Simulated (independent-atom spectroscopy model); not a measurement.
X-ray reflectivity of Nb / SiC

Simulated: specular X-ray reflectivity by Parratt recursion with Névot-Croce roughness and Henke factors; no beam divergence or background; θ is the grazing angle of incidence, not 2θ. Photon energy 17479.3 eV; layers from the top.

```
layer  density (g/cm³)  thickness (nm)  roughness of its top (nm)
   Nb             7.75            39.5                       0.65
  SiC             3.21       substrate                       0.68
```

| θ (°) | log₁₀ R |
| --- | --- |
| 0.06 | -0.01 |
| 0.07 | -0.01 |
| 0.08 | -0.01 |
| 0.09 | -0.01 |
| 0.1 | -0.01 |
| 0.11 | -0.01 |
| 0.12 | -0.01 |
| 0.13 | -0.02 |
| 0.14 | -0.02 |
| 0.15 | -0.03 |
| 0.16 | -0.04 |
| 0.17 | -0.11 |
| 0.18 | -0.74 |
| 0.19 | -0.63 |
| 0.2 | -1.57 |
| 0.21 | -0.92 |
| 0.22 | -1.18 |
| 0.23 | -2.08 |
| 0.24 | -1.42 |
| 0.25 | -1.37 |
| 0.26 | -1.88 |
| 0.27 | -2.34 |
| 0.28 | -1.77 |
| 0.29 | -1.75 |
| 0.3 | -2.19 |
| 0.31 | -2.79 |
| 0.32 | -2.19 |
| 0.33 | -2.05 |
| 0.34 | -2.31 |
| 0.35 | -3.02 |
| 0.36 | -2.73 |
| 0.37 | -2.37 |
| 0.38 | -2.43 |
| 0.39 | -2.88 |
| 0.4 | -3.39 |
| 0.41 | -2.83 |
| 0.42 | -2.65 |
| 0.43 | -2.82 |
| 0.44 | -3.39 |
| 0.45 | -3.51 |

The reflectivity stays below one half from 0.18° on. Away from its ends the grid shows 7 minima deeper than 0.02 in log₁₀ R, and log₁₀ R is -3.5 at 0.45°.
